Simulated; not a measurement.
BaZrS₃ in space group Pnma (No. 62; Ba on 4c, Zr on 4a, S on 4c, S on 8d) under volume change, the unnamed program at the LDA level (PAW), shape and atoms relaxed at each volume.

| V (Å³/atom) | E − E(relaxed) (meV/atom) | P (GPa) | gap on the k-mesh (eV) |
|---|---|---|---|
| 21.548 | 56.2 | 9.04 | 0.59 |
| 22.258 | 23.8 | 5.63 | 0.71 |
| 22.968 | 5.7 | 2.64 | 0.79 |
| 23.679 | 0.0 | 0.00 | 0.85 |
| 24.389 | 5.1 | -2.27 | 0.89 |
| 25.100 | 19.6 | -4.21 | 0.93 |
| 25.810 | 42.0 | -5.87 | 0.97 |

Q: What does a third-order Birch–Murnaghan fit give for V₀, B₀ and B′?

A: V₀ = 23.68 Å³/atom, B₀ = 80.4 GPa, B′ = 3.7.

The cell was relaxed with LDA under the symmetry of its start; of distortions, only those at the zone centre were tested. The run is not spin-polarised. Spin–orbit coupling is left out wherever it is not named.

Potentials: the later of the program's two PAW sets.
